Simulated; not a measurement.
# Two inputs for BaTiO3 with nitrogen replacing O

Cell: a supercell of BaTiO3 (cubic perovskite type, Pm-3m) built from a measured structure from the Crystallography Open Database (COD), with all atoms left at the host's positions.

```cif
data_Ba8Ti8NO23
_symmetry_space_group_name_H-M 'P4/mmm'
_symmetry_Int_Tables_number 123
_cell_length_a 8.0120
_cell_length_b 8.0120
_cell_length_c 8.0120
_cell_angle_alpha 90.000
_cell_angle_beta 90.000
_cell_angle_gamma 90.000
loop_
_atom_site_label
_atom_site_type_symbol
_atom_site_symmetry_multiplicity
_atom_site_Wyckoff_symbol
_atom_site_fract_x
_atom_site_fract_y
_atom_site_fract_z
Ba1 Ba 4 j 0.2500 0.2500 0.0000
Ba5 Ba 4 k 0.2500 0.2500 0.5000
Ti9 Ti 2 g 0.0000 0.0000 0.7500
Ti10 Ti 4 i 0.0000 0.5000 0.7500
Ti12 Ti 2 h 0.5000 0.5000 0.7500
N N 1 a 0.0000 0.0000 0.0000
O18 O 2 f 0.0000 0.5000 0.0000
O20 O 1 c 0.5000 0.5000 0.0000
O21 O 1 b 0.0000 0.0000 0.5000
O22 O 2 e 0.0000 0.5000 0.5000
O24 O 1 d 0.5000 0.5000 0.5000
O25 O 8 s 0.2500 0.0000 0.7500
O26 O 8 t 0.2500 0.5000 0.7500
```

One atom of each set is listed.

Reference run. Method: Kohn–Sham DFT, PBE, plane waves and PAW, scalar-relativistic, collinear spin, 420 eV cutoff, Γ-centred 3×3×3 k-points, Fermi–Dirac smearing 0.01 eV. Start moments as typed (μB): 1 on each N, none on the rest.

Question: The input is changed as follows: `total_charge`: not typed → 1; `scf.initial_density.chi_scale`: not typed → 0.3. What happens to V_zz (10²¹ V/m²) and η?

Answer: 

| site | V_zz reference | η reference | V_zz changed | η changed |
| --- | --- | --- | --- | --- |
| Ba1 | 0.35 | 0.80 | 2.91 | 0.25 |
| Ba5 | -0.25 | 0.82 | -0.45 | 0.16 |
| Ti9 | -3.17 | 0.00 | -2.27 | 0.00 |
| Ti10 | -0.083 | 0.05 | -0.53 | 0.78 |
| N | -5.40 | 0.00 | -8.72 | 0.00 |
| O18 | 2.43 | 0.21 | -2.14 | 0.79 |
| O20 | 2.42 | 0.00 | 2.00 | 0.00 |
| O21 | 1.51 | 0.00 | 1.83 | 0.00 |
| O22 | 2.37 | 0.30 | -2.14 | 0.96 |
| O24 | 2.59 | 0.00 | 2.44 | 0.00 |
| O25 | 2.35 | 0.43 | -2.78 | 0.89 |
| O26 | 2.58 | 0.02 | 2.46 | 0.01 |

The largest change of V_zz along a kept axis is on N, from -5.40 to -8.72. Small gradients that grow severalfold: Ba1 (0.35 to 2.91). In per cent, |V_zz| changes by -28 on Ti, +61 on N, -17 to -5 on O (all sites that start above 2, bar those whose gradient vanishes or changes sign or whose main axis turns by over 40°). Where |V_zz| stays above 0.1 and the axes keep their order, η moves most on Ba1, from 0.80 to 0.25. On Ba5 V_xx and V_yy change places (or their axes turn by over 50°), so the two values of η hide a larger change. V_zz changes sign on Ti12 (same axis) (not in the table). On O18, O22, O25, Ti10 the largest principal value lies along another axis in the second run, so the two V_zz can't be compared directly. The table leaves out 1 of the 13 sites, with |V_zz| up to 0.07; their tensors move by 0.10 at most along any direction. The statements above cover all sites. The changed cell holds a charge of +1 on a uniform background, so it isn't the same centre. At these positions the changed run has forces up to 1.9 eV/Å, so its atoms aren't at their own equilibrium. The absolute magnetisation of the cell goes from 1.2 to 2.4 μB. SCF iterations: 17 and 21.

On the reference run: The defect repeats with the cell of 40 atoms, so it feels its images: sites between two images don't show the values beside a lone defect, and zeros or small values of η there can come from the images' arrangement. O carries a gradient in the pure host already, so the values there aren't the defect's effect alone. This high-symmetry form of BaTiO3 is unstable when cold, to polar off-centring of Ti. The symmetry of the cell holds that distortion back, wholly or in part, and it would change the field gradients, the more the larger the distortion. The defect cell has no gap above 0.1 eV on its mesh, so the values can hang on the smearing and the k-mesh. Without spin–orbit coupling (the program notes it for Ba) the gradients can shift by some per cent, and by up to a factor of two, as the program warns. The neighbours have not yet relaxed around the defect (largest force 0.25 eV/Å), so a real crystal will differ.

Timing: of two timed runs behind this (inputs of 40 atoms), the shorter took 74 s of wall time and the longer 2 min, on 4 threads of Arm Neoverse V1. Launch command: `dft run input.yaml --threads 4 --pin off --max-ram 8192MiB --backend cpu --events-out ev --progress --plain --runs-dir out`. The machines were shared, and the program was a development build.
